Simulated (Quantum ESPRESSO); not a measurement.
**Kohn-Sham bands of SiO2 (C222₁)**

```yaml
crystal:
  lattice:
    - [2.50270, -4.53170, 0.00000]
    - [2.50270, 4.53170, 0.00000]
    - [0.00000, 0.00000, 8.18727]
  atoms:
    - { symbol: Si, position: [0.42524, 0.75950, 0.06264] }
    - { symbol: Si, position: [0.57476, 0.24050, 0.56264] }
    - { symbol: Si, position: [0.75950, 0.42524, 0.93736] }
    - { symbol: Si, position: [0.24050, 0.57476, 0.43736] }
    - { symbol: O, position: [0.12525, 0.64033, 0.95157] }
    - { symbol: O, position: [0.87475, 0.35967, 0.45157] }
    - { symbol: O, position: [0.64033, 0.12525, 0.04843] }
    - { symbol: O, position: [0.35967, 0.87475, 0.54843] }
    - { symbol: O, position: [0.67027, 0.32973, 0.75000] }
    - { symbol: O, position: [0.32973, 0.67027, 0.25000] }
    - { symbol: O, position: [0.38920, 0.38920, 0.50000] }
    - { symbol: O, position: [0.61080, 0.61080, 0.00000] }
```

Materials Project entry mp-7648; symmetrised, unrelaxed at this level. COD (Crystallography Open Database) has the formula in 34 space groups, this one among them (matched by group alone). Computed values, not measurements, from PBEsol: Quantum ESPRESSO (norm-conserving PseudoDojo potentials, cutoff 68 Ry, no spin polarisation, no spin-orbit coupling) on a Γ-centred 4×4×4 mesh, then Wannier90. Density: 8×8×4 mesh, cold smearing 0.01 Ry.

Energies are relative to the valence-band maximum; weights are on the orthonormalised atomic waves of the pseudopotential files, averaged over the group. 64 electrons a cell are treated as valence.

```tsv
bands	from (eV)	to (eV)	filling	weight on atomic waves
1–8	-19.35	-17.22	filled	?
9–16	-9.90	-5.19	filled	?
17–32	-3.22	0.00	filled	?
```

Which atomic shells make up each group?


- 1–8, weight on atomic waves: O 2s 74 %, Si 3p 16 %, Si 3s 8 %
- 9–16, weight on atomic waves: O 2p 76 %, Si 3p 14 %, Si 3s 7 %
- 17–32, weight on atomic waves: O 2p 92 %, Si 3p 4 %

The Kohn-Sham gap over both meshes and the path is 5.59 eV.
